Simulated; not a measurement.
A starting guess for LiNbO3:

```
CELL_PARAMETERS angstrom
      2.57400     1.48610     4.62100
     -2.57400     1.48610     4.62100
      0.00000    -2.97220     4.62100
ATOMIC_POSITIONS crystal
  Li 0.71940 0.71940 0.71940
  Li 0.21940 0.21940 0.21940
  Nb 0.00100 0.00100 0.00100
  Nb 0.50100 0.50100 0.50100
  O  0.64200 0.88999 0.28051
  O  0.88999 0.28051 0.64200
  O  0.28051 0.64200 0.88999
  O  0.14200 0.78051 0.38999
  O  0.38999 0.14200 0.78051
  O  0.78051 0.38999 0.14200
```

Problem. What pressure and largest force component does PBEsol (plane waves, PAW) find here?

Solution. -0.5 GPa and 0.13 eV/Å.

Problem. Cell and atoms are relaxed under the start's symmetry. What changes?

Solution. The volume shrinks by 0.8 % and the energy changes by 0 meV/atom; space group R3c. Structure at the end of this first relaxation, on a coarse k-mesh:
```
CELL_PARAMETERS angstrom
      2.56709     1.48211     4.60885
     -2.56709     1.48211     4.60885
      0.00000    -2.96422     4.60885
ATOMIC_POSITIONS crystal
  Li 0.71923 0.71923 0.71923
  Li 0.21923 0.21923 0.21923
  Nb 0.00160 0.00160 0.00160
  Nb 0.50160 0.50160 0.50160
  O  0.64000 0.89067 0.28139
  O  0.89067 0.28139 0.64000
  O  0.28139 0.64000 0.89067
  O  0.14000 0.78139 0.39067
  O  0.39067 0.14000 0.78139
  O  0.78139 0.39067 0.14000
```

The PBEsol relaxation kept the symmetry of its start. No spin polarisation was allowed.

Potentials: the later of the program's two PAW sets.
